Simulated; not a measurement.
**How far is this Ti₃TlSb₅ from the hull?**

Theory: DFT PBE, scalar-relativistic, plane waves, PAW. Settings: cutoff 420 eV, Γ-centred meshes spaced at most about 0.3 Å⁻¹, and about 0.25 Å⁻¹ or finer for metals (2π included), Gaussian smearing. No spin polarisation.

Energies over the elements count from the elements' standard structures at the same level, with no fitted energy shifts.

All energies are static (0 K, no zero-point motion). These runs have no spin–orbit coupling, which can matter for Sb and Tl.

The competitors are the elements and 9 reference phases of this chemical system (from databases or known types, among them Ti2Sb, Ti3Sb, Ti3Tl, Ti5Sb3, TiSb, TiSb2), relaxed at the same level; some compounds that the Crystallography Open Database lists aren't among them, so the margin is a lower bound.

The candidate was reached from: Lu3Ga5Co type (P-62m).

```
Ti Tl Sb
1.0
     8.40708    0.00000    0.00000
    -4.20354    7.28074    0.00000
     0.00000    0.00000    3.68488
Ti Tl Sb
3 1 5
Direct
  0.54748 0.00000 0.00000
  0.00000 0.54748 0.00000
  0.45252 0.45252 0.00000
  0.00000 0.00000 0.00000
  0.29191 0.00000 0.50000
  0.00000 0.29191 0.50000
  0.70809 0.70809 0.50000
  0.33333 0.66667 0.50000
  0.66667 0.33333 0.50000
```

The lowest competing mixture at this composition:

```csv
phase,space group,source,share of atoms,ΔE_f (eV/atom)
Tl,-,element,0.1111,-0.0058
TiSb,P6_3/mmc (No. 194),COD,0.2222,-0.469
TiSb2,I4/mcm (No. 140),COD,0.6667,-0.393
```

The lowest database cell of Tl (-0.0058) lies slightly below the reference, hence the non-zero entry.

Question: What are the hull's energy here, the candidate's formation energy and its margin?

Answer: The hull lies at -0.367 eV/atom, the weighted sum of the last column. The candidate has 0.234 eV/atom, which is at least 0.60 eV/atom above it. The candidate matches no cell in the subsets of the Crystallography Open Database and the Materials Project at hand. A phase this far over the hull is unlikely to be made. It holds Sb–Sb nets (shortest 2.99 Å).
